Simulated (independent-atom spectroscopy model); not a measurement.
**Angle-resolved photoemission from 0.6 nm TiO₂ on InP**

Model calculation of the angle-resolved photoelectron peak ratio of a uniform film on a substrate, with effective attenuation lengths from TPP-2M inelastic mean free paths (nominal band gaps) corrected for elastic scattering by the single-scattering albedo, Dirac-Hartree-Slater cross sections, magic-angle geometry in the dipole approximation. Angles are from the surface normal. Film TiO₂ (3.74 g/cm³) on InP (4.81 g/cm³), photon energy 1486.7 eV, peaks O 1s (film) and In 3d5/2 (substrate).

Attenuation lengths: 1.81 nm for the film peak in the film, 1.95 nm for the substrate peak in the film and 1.98 nm in the substrate.

The ratio is R = R∞·[1 − exp(−d/(L_f cos θ))]/exp(−d/(L_s cos θ)), with L_f and L_s the first two lengths and R∞ = 0.5781 the ratio of the bulk signals, which holds the third.

```tsv
emission angle (°)	film/substrate ratio
0	0.222
10	0.225
20	0.238
30	0.262
40	0.303
45	0.334
50	0.375
55	0.433
```
